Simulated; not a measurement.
ZnHgAsHO5 — electric field gradients

The cell is a diffraction structure from the COD, ions relaxed with PBE at fixed cell.

Space group Pnma (No. 62); a = 7.6826, b = 6.2459, c = 8.6691 Å.

| site | Wyckoff | site symmetry | x | y | z |
| --- | --- | --- | --- | --- | --- |
| Zn | 4a | -1 | 0.0000 | 0.0000 | 0.0000 |
| Hg | 4c | .m. | 0.3872 | 0.2500 | 0.8274 |
| H | 4c | .m. | 0.2354 | 0.2500 | 0.5437 |
| As | 4c | .m. | 0.3573 | 0.2500 | 0.1820 |
| O17 | 8d | 1 | 0.3690 | 0.0202 | 0.2878 |
| O25 | 4c | .m. | 0.0208 | 0.2500 | 0.4565 |
| O29 | 4c | .m. | 0.1700 | 0.2500 | 0.0735 |
| O33 | 4c | .m. | 0.3564 | 0.2500 | 0.5821 |

One atom of each set is listed.

Computed with an electronic-structure code: DFT, r2SCAN, plane waves and PAW, scalar-relativistic, 500 eV cutoff, Γ-centred 3×4×3 k-points, Fermi–Dirac smearing 0.02 eV.

Conventions: |V_zz| ≥ |V_yy| ≥ |V_xx|, η = (V_xx − V_yy)/V_zz, C_Q = eQV_zz/h. ν_Q = 3|C_Q|/[2I(2I − 1)].

⁶⁷Zn: I = 5/2, Q = 122.0 mb; ²⁰¹Hg: I = 3/2, Q = 387.0 mb; H-2: I = 1, Q = 2.858 mb; 75As: I = 3/2, Q = 311.0 mb; ¹⁷O: I = 5/2, Q = -25.58 mb. Q values from Pyykkö, Mol. Phys. 116, 1328 (2018).

Question: What field gradients does the calculation give at each kind of site?

Answer: 

```
site  atoms                                                           first shell  C_Q (MHz)     η  ν_Q (MHz)
  Zn      4                                                    6 O at 2.04–2.13 Å      -10.2  0.92       1.53
  Hg      4                    2 O at 2.14 Å, angle 158°; also 5 O at 2.62–2.71 Å       -386  0.19        193
   H      4                                     1 O at 0.99 Å; also 1 O at 1.81 Å      0.231  0.03      0.346
  As      4                                                    4 O at 1.71–1.74 Å       28.8  0.52       14.4
 O17      8  1 As at 1.71 Å, 1 Zn at 2.10 Å, angle 123°; also 2 Hg at 2.62–2.71 Å      -8.55  0.12       1.28
 O25      4                    1 As at 1.74 Å, 1 Hg at 2.14 Å; also 1 H at 1.81 Å       7.63  0.94       1.14
 O29      4                   1 As at 1.72 Å, 2 Zn at 2.13 Å; also 1 Hg at 2.71 Å      -8.05  0.19       1.21
 O33      4                         1 H at 0.99 Å, 2 Zn at 2.04 Å, 1 Hg at 2.14 Å      -5.68  0.69      0.852
```

At Hg V_zz points along the line of its two bonds (within 2°). At H V_zz points along its bond to O (within 2°). At O17 V_zz points along the shorter of its two bonds, to As (within 1°).

The largest force is 0.6 eV/Å, so the atoms aren't at the calculated equilibrium and relaxing them would move these values. Spin–orbit coupling is left out, which by the program's warning shifts gradients at and beside Hg by some per cent, and by up to a factor of two. With these PAW files V_zz is typically within 2 to 3 % of all-electron values, but misses above 10 % occur on Zn. The entry's hydrogen positions were far off; the other atoms hardly move on relaxation. Where η is near 1 the sign of V_zz means little.

The run took 4 min of wall time (4.1 min of CPU time) and 2.1 GiB at its peak, on 1 thread of Arm Neoverse V1 (aarch64; 8 cores open to the job, memory cap 3.0 GiB, no GPU), a shared host with a load of 0.4 a core.
